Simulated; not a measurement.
### Question
Monolayer Y$_{2}$NTe$_{2}$ (M2XT2 MXene (fcc sites)-type, P-3m1 in the vacuum cell, 5 atoms) is relaxed with the unnamed program at the PBE level (PAW). What in-plane lattice and thickness result?

### Answer
a = 3.655 Å; 7.16 Å between the outermost nuclei.

Electronic character: metallic. Work function: 4.92 eV. Gap with spin–orbit coupling: none. Highest zone-centre frequency: 373 cm⁻¹. Dynamical stability at Γ: no clearly imaginary mode.

The layer was typed in or built on a layer type; whether it exists free-standing was not checked. Symmetry was held in the PBE relaxation. The workflow began spin-polarised and lost its moments. As this level gives no gap, phonon frequencies hold no LO–TO term and depend on the k-mesh and smearing (Fermi–Dirac, 0.1 eV here). Scalar-relativistic: spin–orbit coupling is off unless named, which matters more the heavier the elements.

Potentials: the later of the program's two PAW sets.
